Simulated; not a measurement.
GaInZnO4:
```xyz
7
Lattice="3.2413 0.0000 0.0000 -1.6207 2.8071 0.0000 0.0000 0.0000 40.0000" Properties=species:S:1:pos:R:3 pbc="T T F"
O      0.0000     0.0000    23.4677
Ga     0.0000     1.8714    17.0487
O      0.0000     1.8714    18.8644
Zn     1.6207     0.9357    23.3084
O      1.6207     0.9357    21.0681
In     0.0000     0.0000    20.1694
O      0.0000     0.0000    16.5323
```
Free-standing layer in the xy plane with vacuum along z and no interaction between images.

Relaxed with r²SCAN+D4.

Problem. All from r²SCAN+D4 (plane waves, PAW), unless another level is named. Give the electronic character.

Solution. metallic.

Problem. What about the gap with spin–orbit coupling?

Solution. none.

Problem. Next, the work function?

Solution. 6.21 from the upper, 3.74 eV from the lower vacuum level.

Space group P3m1 (InGaZnO4 single slab-type). The layer was typed in or built on a layer type; whether it exists free-standing was not checked. Symmetry was held in the r²SCAN+D4 relaxation; whether a distortion lowers the energy is not shown. Spin–orbit coupling is left out wherever it is not named.

Potentials: the later of the program's two PAW sets.
